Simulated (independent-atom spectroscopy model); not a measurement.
# In₃Sn₃Au₄: neutron scattering length density

Material: In₃Sn₃Au₄, density 9.782 g/cm³ (from a DFT-relaxed cell). Calculated from tabulated bound coherent scattering lengths (real part) and cross sections, with absorption scaled as 1/v; nuclear scattering only. The compound holds a resonant absorber, so the scattering length and the 1/v rule are uncertain.

Wavelength 2.36 Å.

| Property | Result |
| --- | --- |
| Scattering length density | 2.47 × 10⁻⁶ Å⁻² |
| Absorption coefficient | 5.08 cm⁻¹ |
| Incoherent coefficient | 0.0135 cm⁻¹ |
| N × coherent cross section (no crystal structure) | 0.198 cm⁻¹ |
| 1/e length, absorption and incoherent | 1.96 mm |
| X-ray scattering length density at Cu Kα (rₑNΣf₁, Henke) | 66.6 × 10⁻⁶ Å⁻² |
